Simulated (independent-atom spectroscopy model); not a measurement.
**X-ray reflectivity of Pd / GaN**

Model calculation of the specular X-ray reflectivity by Parratt recursion with Névot-Croce roughness and Henke factors; no beam divergence or background; θ is the grazing angle of incidence, not 2θ. Photon energy 6930.3 eV; layers from the top.

```
layer  density (g/cm³)  thickness (nm)  roughness of its top (nm)
   Pd            11.95            16.3                       0.16
  GaN             6.15       substrate                       0.29
```

(θ (°), log₁₀ R): (0.100, -0.02), (0.150, -0.03), (0.200, -0.04), (0.250, -0.05), (0.300, -0.06), (0.350, -0.08), (0.400, -0.11), (0.450, -0.14), (0.500, -0.21), (0.550, -0.39), (0.600, -0.87), (0.650, -1.21), (0.700, -1.12), (0.750, -1.31), (0.800, -1.78), (0.850, -2.06), (0.900, -1.83), (0.950, -1.77), (1.000, -1.96), (1.050, -2.37), (1.100, -2.69), (1.150, -2.44), (1.200, -2.28), (1.250, -2.33), (1.300, -2.60), (1.350, -3.03), (1.400, -3.09), (1.450, -2.80), (1.500, -2.69), (1.550, -2.77), (1.600, -3.05), (1.650, -3.46), (1.700, -3.43), (1.750, -3.14), (1.800, -3.04), (1.850, -3.12), (1.900, -3.39), (1.950, -3.78), (2.000, -3.74), (2.050, -3.46), (2.100, -3.35), (2.150, -3.41), (2.200, -3.66), (2.250, -4.02), (2.300, -4.03), (2.350, -3.76), (2.400, -3.62), (2.450, -3.67), (2.500, -3.88), (2.550, -4.22), (2.600, -4.29), (2.650, -4.04), (2.700, -3.88), (2.750, -3.90), (2.800, -4.08), (2.850, -4.39), (2.900, -4.53), (2.950, -4.31), (3.000, -4.13), (3.050, -4.12)

The reflectivity stays below one half from 0.55° on. Away from its ends the grid shows 9 minima deeper than 0.02 in log₁₀ R, and log₁₀ R is -4.1 at 3.05°.
